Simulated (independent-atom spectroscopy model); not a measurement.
X-ray reflectivity of B₄C / SrTiO₃

Model calculation of the specular X-ray reflectivity by Parratt recursion with Névot-Croce roughness and Henke factors; no beam divergence or background; θ is the grazing angle of incidence, not 2θ. Photon energy 8047.8 eV; layers from the top.

| layer | density (g/cm³) | thickness (nm) | roughness of its top (nm) |
| --- | --- | --- | --- |
| B₄C | 2.18 | 2.71 | 0.44 |
| SrTiO₃ | 5.12 | substrate | 0.77 |

| θ (°) | log₁₀ R |
| --- | --- |
| 0.1 | -0.01 |
| 0.15 | -0.01 |
| 0.2 | -0.02 |
| 0.25 | -0.04 |
| 0.3 | -0.12 |
| 0.35 | -0.91 |
| 0.4 | -1.43 |
| 0.45 | -1.84 |
| 0.5 | -2.19 |
| 0.55 | -2.53 |
| 0.6 | -2.87 |
| 0.65 | -3.22 |
| 0.7 | -3.61 |
| 0.75 | -4.08 |
| 0.8 | -4.71 |
| 0.85 | -5.87 |
| 0.9 | -5.47 |
| 0.95 | -4.89 |
| 1 | -4.63 |
| 1.05 | -4.50 |
| 1.1 | -4.42 |
| 1.15 | -4.39 |
| 1.2 | -4.38 |
| 1.25 | -4.40 |
| 1.3 | -4.43 |
| 1.35 | -4.47 |
| 1.4 | -4.53 |
| 1.45 | -4.59 |
| 1.5 | -4.67 |
| 1.55 | -4.75 |
| 1.6 | -4.84 |
| 1.65 | -4.93 |
| 1.7 | -5.03 |
| 1.75 | -5.14 |
| 1.8 | -5.25 |
| 1.85 | -5.36 |
| 1.9 | -5.48 |
| 1.95 | -5.60 |
| 2 | -5.73 |
| 2.05 | -5.85 |
| 2.1 | -5.97 |
| 2.15 | -6.08 |
| 2.2 | -6.19 |
| 2.25 | -6.29 |
| 2.3 | -6.38 |
| 2.35 | -6.47 |
| 2.4 | -6.54 |
| 2.45 | -6.61 |
| 2.5 | -6.68 |
| 2.55 | -6.74 |

The reflectivity stays below one half from 0.35° on. Away from its ends the grid shows 1 minimum deeper than 0.02 in log₁₀ R, and log₁₀ R is -6.7 at 2.55°.
